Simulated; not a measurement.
LaTeCl:
```cif
data_Cl2La2Te2
_chemical_formula_sum 'La2 Te2 Cl2'
_space_group_name_H-M_alt 'P4/nmm :1'
_space_group_IT_number 129
_space_group_name_Hall 'P 4ab 2ab -1ab'
_cell_length_a 4.43973
_cell_length_b 4.43973
_cell_length_c 8.12276
_cell_angle_alpha 90.000
_cell_angle_beta 90.000
_cell_angle_gamma 90.000
loop_
_space_group_symop_operation_xyz
  'x, y, z'
  '-y+1/2, x+1/2, z'
  '-x, -y, z'
  'y+1/2, -x+1/2, z'
  'x+1/2, -y+1/2, -z'
  '-y, -x, -z'
  '-x+1/2, y+1/2, -z'
  'y, x, -z'
  '-x+1/2, -y+1/2, -z'
  'y, -x, -z'
  'x+1/2, y+1/2, -z'
  '-y, x, -z'
  '-x, y, z'
  'y+1/2, x+1/2, z'
  'x, -y, z'
  '-y+1/2, -x+1/2, z'
loop_
_atom_site_label
_atom_site_type_symbol
_atom_site_symmetry_multiplicity
_atom_site_Wyckoff_symbol
_atom_site_fract_x
_atom_site_fract_y
_atom_site_fract_z
_atom_site_occupancy
La1 La 2 c 0.50000 0.00000 0.23936 1
Te1 Te 2 c 0.00000 0.50000 0.36154 1
Cl1 Cl 2 a 0.00000 0.00000 0.00000 1
```

Relaxed at zero pressure with LDA (plane waves, PAW).

Task: The volume is lowered by 3 % and shape and atoms relax at that volume. What pressure results, and how do the axes share the change?

Result: 2.2 GPa; a -1.0 %, b -1.0 %, c -1.0 %; the energy rises by 5 meV/atom.

Task: The gap sampled on the k-mesh is 0.36 eV before. And after?

Result: 0.24 eV.

Task: Give the new structure.

Result: 
Space group P4/nmm, origin choice 1 (No. 129); a = b = 4.394 Å, c = 8.044 Å, α = β = γ = 90.00°

| atom | site | symmetry | x | y | z |
|---|---|---|---|---|---|
| La | 2c | 4mm | 0.5000 | 0.0000 | 0.2396 |
| Te | 2c | 4mm | 0.0000 | 0.5000 | 0.3615 |
| Cl | 2a | -4m2 | 0.0000 | 0.0000 | 0.0000 |

The phase is kept; no other phase was compared at this pressure.

The workflow started from a Materials Project entry (that database holds measured and hypothetical structures alike); the Crystallography Open Database copy checked does not list it. Its standing as an ambient phase is unchecked. Symmetry was held in the LDA relaxation; of distortions, only those at the zone centre were tested. Scalar-relativistic: spin–orbit coupling is off unless named, which matters more the heavier the elements.

Potentials: the later of the program's two PAW sets.
